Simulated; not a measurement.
## Formation energy of ThS in the PbO-type structure

Level of theory: DFT, PBEsol, scalar-relativistic, no spin polarisation; plane waves to 420 eV with PAW datasets, Γ-centred 8×8×6 mesh, 0.05 eV Gaussian smearing; PAW files: the program's generated set soft_2.

This is a trial structure; measured cells of the compound in the Crystallography Open Database are in space group Fm-3m (rock salt).

Symmetry: P4/nmm, No. 129, tetragonal system. Conventional cell: a = 4.561 Å, b = 4.561 Å, c = 5.762 Å, α = 90.00°, β = 90.00°, γ = 90.00°. Th (site symmetry 4mm) has 4 S at 2.74 Å as nearest neighbours. S (site symmetry -4m2) is surrounded by 4 Th at 2.74 Å. (Shells end 15 % past the nearest neighbour.)

The elements were computed in their standard states with the same datasets, cutoff and functional (metals past bismuth relaxed, though not below 94.5 % of their measured volumes, the rest of the way estimated from pressure and bulk modulus). Total energies depend on the potentials used, so only differences within one code and one set of settings carry meaning.

Energy of the relaxed cell (4 atoms, smearing extrapolated to zero): -27886.268 eV. Elements, in eV/atom: Th -13056.138, S -884.892.

What is the formation energy?

[-27886.268 − (2 × -13056.138 + 2 × -884.892)] / 4 = -1.05 eV/atom, or -102 kJ per mole of atoms.

The value is for 0 K, without zero-point energy. Uncorrected semilocal values for oxides, chalcogenides and halides often miss by tenths of an eV an atom. A negative value shows stability against the elements alone, not against other compounds or structures.

A formal count (Th⁴⁺, S²⁻) leaves 2 electrons a formula unit beyond the anions' closed shells. They go into the bands above the anion p states, which fits the metal found.

No spin–orbit coupling, a notable omission for heavy elements.

Wall-clock times with 4 atoms in the input, where recorded: PBEsol single point, 12 s; PBEsol fixed-volume relaxation (4 runs), 16 to 21 s each. They ran on 4 threads (processor not recorded). Each time covers all that its run computed. The program was a development build.
